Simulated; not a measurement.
GaSe:
Space group P6₃/mmc (No. 194); a = b = 3.816 Å, c = 18.217 Å, α = β = 90.00°, γ = 120.00°

| atom | site | symmetry | x | y | z |
|---|---|---|---|---|---|
| Ga | 4f | 3m. | 0.3333 | 0.6667 | 0.1822 |
| Se | 4f | 3m. | 0.6667 | 0.3333 | 0.1179 |

This is the PBE-relaxed structure.

Q: All from plane-wave PAW PBE, unless another level is named. Predict the formation energy from the elements (no fitted shifts).

A: -0.59 eV/atom.

Q: And the band gap?

A: 1.34 eV (smallest direct gap 1.36 eV).

Q: And the valence-band maximum?

A: on the K–Γ line, 86 % of the way from K.

Q: What about the conduction-band minimum?

A: at Γ.

Space group P6_3/mmc. The PBE relaxation kept the symmetry of its start. The volume lies over 15 % above that of the usual cell of this phase: another minimum, or an error of the functional. A crystal of weakly bound layers computed without a dispersion correction: the cell and the soft elastic constants depend strongly on that. The references are the lowest solids computed at this level, not always the standard phases. Spin–orbit coupling is left out wherever it is not named.

Potentials: the later of the program's two PAW sets.
